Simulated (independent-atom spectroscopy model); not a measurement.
X-ray reflectivity of LiF / SiC

Simulated: specular X-ray reflectivity by Parratt recursion with Névot-Croce roughness and Henke factors; no beam divergence or background; θ is the grazing angle of incidence, not 2θ. Photon energy 8047.8 eV; layers from the top.

```csv
layer,density (g/cm³),thickness (nm),roughness of its top (nm)
LiF,2.63,2.95,0.79
SiC,3.21,substrate,0.6
```

(θ (°), log₁₀ R): (0.100, 0.00), (0.150, -0.01), (0.200, -0.01), (0.250, -0.04), (0.300, -1.01), (0.350, -1.54), (0.400, -1.95), (0.450, -2.30), (0.500, -2.62), (0.550, -2.92), (0.600, -3.21), (0.650, -3.48), (0.700, -3.74), (0.750, -3.97), (0.800, -4.15), (0.850, -4.29), (0.900, -4.37), (0.950, -4.43), (1.000, -4.48), (1.050, -4.53), (1.100, -4.58), (1.150, -4.64), (1.200, -4.70), (1.250, -4.78), (1.300, -4.86), (1.350, -4.95), (1.400, -5.06), (1.450, -5.17), (1.500, -5.28), (1.550, -5.41), (1.600, -5.55), (1.650, -5.70), (1.700, -5.86), (1.750, -6.03), (1.800, -6.21), (1.850, -6.41), (1.900, -6.62), (1.950, -6.86), (2.000, -7.12), (2.050, -7.41), (2.100, -7.75), (2.150, -8.16), (2.200, -8.64)

The reflectivity stays below one half from 0.3° on. Away from its ends the grid shows no minima deeper than 0.02 in log₁₀ R, and log₁₀ R is -8.6 at 2.2°.
